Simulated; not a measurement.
ZnSiP2:
```xyz
8
Lattice="-2.6765 2.6765 5.2228 2.6765 -2.6765 5.2228 2.6765 2.6765 -5.2228" Properties=species:S:1:pos:R:3 pbc="T T T"
Zn     0.0000     2.6765     2.6114
Zn     0.0000     0.0000     0.0000
Si     2.6765     0.0000     2.6114
Si     0.0000     0.0000     5.2228
P      1.3383     1.4161    -1.3057
P      1.3383     1.2604     3.9171
P      3.9370     1.3383     1.3057
P     -1.2604     1.3383     6.5286
```

Relaxed with PBEsol. Special points in fractions of this cell's reciprocal vectors: Γ (0.000, 0.000, 0.000); X (0.000, 0.000, 0.500); P (0.250, 0.250, 0.250); N (0.000, 0.500, 0.000); M (0.500, 0.500, -0.500); S (0.316, 0.684, -0.316); S0 (-0.316, 0.316, 0.316); R (-0.131, 0.131, 0.500); G (0.500, 0.500, -0.131).

**Question.** List the band energies nearest the valence-band maximum at these points for plane-wave PAW PBEsol.

**Answer.** In eV from the valence-band maximum; about four levels below and three above (degenerate sets whole), none deeper than 8.9 eV; points with the same levels are listed once.

| k | below | above |
|---|---|---|
| Γ | -2.44 -2.44 -0.12 -0.12 0.00 | 1.16 1.78 2.60 |
| X | -1.07 -1.07 -0.58 -0.58 | 1.92 1.92 3.08 3.08 |
| P | -1.09 -1.09 -0.94 -0.94 | 2.64 2.64 2.93 2.93 |
| N | -2.25 -1.82 -1.52 -0.84 | 2.68 2.79 2.94 |
| M | -1.92 -1.92 -1.19 -1.19 | 1.36 1.36 1.58 1.58 |
| S | -2.29 -2.09 -1.05 -0.64 | 1.53 2.78 2.88 |
| R | -1.18 -1.18 -0.94 -0.94 | 2.25 2.25 3.45 3.45 |

Space group I-42d (chalcopyrite). The PBEsol relaxation kept the symmetry of its start.

Potentials: the later of the program's two PAW sets.
